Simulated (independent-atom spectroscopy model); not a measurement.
**X-ray reflectivity of GaN / CeO₂ / SnO₂ / Co / SrTiO₃**

Model calculation of the specular X-ray reflectivity by Parratt recursion with Névot-Croce roughness and Henke factors; no beam divergence or background; θ is the grazing angle of incidence, not 2θ. Photon energy 8047.8 eV; layers from the top.

```
 layer  density (g/cm³)  thickness (nm)  roughness of its top (nm)
   GaN             6.11            6.58                        0.6
  CeO₂             7.08            7.08                       0.46
  SnO₂             6.69            2.12                       0.71
    Co             8.38            4.77                       0.71
SrTiO₃             5.12       substrate                       0.78
```

```
θ (°)  log₁₀ R
  0.1    -0.01
 0.15    -0.01
  0.2    -0.02
 0.25    -0.03
  0.3    -0.07
 0.35    -0.23
  0.4    -1.08
 0.45    -1.30
  0.5    -1.47
 0.55    -2.93
  0.6    -2.18
 0.65    -1.94
  0.7    -2.29
 0.75    -3.02
  0.8    -2.74
 0.85    -2.62
  0.9    -2.86
 0.95    -3.21
    1    -3.29
 1.05    -3.45
  1.1    -4.01
 1.15    -4.09
  1.2    -3.70
 1.25    -3.74
  1.3    -4.20
 1.35    -4.45
  1.4    -4.03
 1.45    -3.94
  1.5    -4.16
 1.55    -4.60
  1.6    -4.77
 1.65    -4.69
  1.7    -4.85
 1.75    -5.29
  1.8    -5.53
 1.85    -5.39
  1.9    -5.43
 1.95    -5.51
    2    -5.42
 2.05    -5.36
  2.1    -5.48
 2.15    -5.71
  2.2    -5.84
 2.25    -5.85
  2.3    -5.97
 2.35    -6.33
  2.4    -6.99
 2.45    -7.12
  2.5    -6.88
 2.55    -6.89
  2.6    -6.96
 2.65    -6.90
  2.7    -6.84
 2.75    -6.86
  2.8    -6.95
 2.85    -7.07
  2.9    -7.24
 2.95    -7.49
    3    -7.89
 3.05    -8.41
```

The reflectivity stays below one half from 0.4° on. Away from its ends the grid shows 9 minima deeper than 0.02 in log₁₀ R, and log₁₀ R is -8.4 at 3.05°.
